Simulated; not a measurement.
Q: Each is relaxed and computed with DFT-r²SCAN with PAW potentials. Which is the only metal?
(A) SiC, 4H polytype
(B) Si2Mo, MoSi2 or CaC2 type
(C) Si3N4, P31c (Pearson symbol hP28)
(D) SiO2, P4_12_12 (Si on 4a, O on 8b)

A: B, Si2Mo, MoSi2 or CaC2 type. Si2Mo: metal; SiO2: gap 6.35 eV (direct); Si3N4: gap 5.34 eV (indirect); SiC: gap 2.60 eV (indirect). Not the usual ambient phase: SiO2, P4_12_12 (α-cristobalite; the usual phase is quartz); Si3N4, P31c (Pearson symbol hP28). All cells were relaxed under the symmetry of their starts (and spin orders); stability against distortions was not tested throughout. Rows with no word on spin ran without spin polarisation. Scalar-relativistic: spin–orbit coupling is off unless named, which matters more the heavier the elements.

Potentials: the earlier of the program's two PAW sets. The files were generated under PBE; for other functionals the program regenerates the frozen cores, and for LDA and PBEsol the local potential too.
